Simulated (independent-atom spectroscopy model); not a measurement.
**Sr₉Cr₂N₈: microprobe k-ratios**

Material: Sr₉Cr₂N₈, density 4 g/cm³ (from a DFT-relaxed cell). Simulated microprobe data: single-scattering Monte Carlo (8000 tracks, Dirac elastic cross sections, Joy-Luo stopping), k-ratios against notional pure-element standards, absorption on the way out, no fluorescence or Coster-Kronig feeding. H to Be give no line. Absorption of lines under 1 keV comes from tables that are poor there, so their k-ratios are uncertain by tens of per cent; lines near an edge of the matrix are ill-defined too.

Input settings:

```yaml
task: "epma"
elements: ["Sr", "Cr", "N"]
counts: [9, 2, 8]
density: 4.0   # g/cm^3
beam_energy: 20.0   # keV
take_off_angle: 40   # deg
```

Beam 20 keV at normal incidence, take-off angle 40°.

| line | mass share (%) | k-ratio | k / mass fraction | escaping fraction | mean depth (nm) |
| --- | --- | --- | --- | --- | --- |
| Sr Lα | 78.5 | 0.733 | 0.93 | 0.68 | 720 |
| Cr Kα | 10.4 | 0.101 | 0.98 | 0.90 | 620 |
| N Kα | 11.2 | 0.0155 | 0.14 | 0.05 | 790 |

Run: 1.1 s of CPU time on 1 thread of Intel(R) Xeon(R) Processor @ 2.60GHz (shared host), peak memory 0.87 GiB. The time includes the standards where they had not yet been cached.
